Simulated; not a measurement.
With PBEsol (plane waves, PAW), In2Pt in the fluorite or antifluorite type structure (Fm-3m) relaxes to a = 6.374 Å. Pt has 8 nearest neighbours from 2.76 Å (cubic). Against the elements it lies at -0.48 eV/atom, with no fitted shifts.

Electronic character: metallic (no gap). Gap from PBEsol with spin–orbit coupling: none (metallic).

An equation-of-state fit gives a bulk modulus of 107 GPa. The relaxed-ion elastic constants in GPa are C11 = 145, C12 = 88.8, C44 = 32.8. The elastic constants imply a Debye temperature near 203 K. Bader charges are Pt -1.24, In +0.62 e.

The workflow started from an entry of the Crystallography Open Database (COD). Whether it is the stable phase at ambient conditions was not checked. Symmetry was held in the PBEsol relaxation; whether a distortion lowers the energy is not shown. No spin polarisation was allowed. As this level gives no gap, shear constants depend on the k-mesh and smearing (Fermi–Dirac, 0.1 eV here). The references are the lowest solids computed at this level, not always the standard phases. Spin–orbit coupling is left out wherever it is not named.

Potentials: the later of the program's two PAW sets.
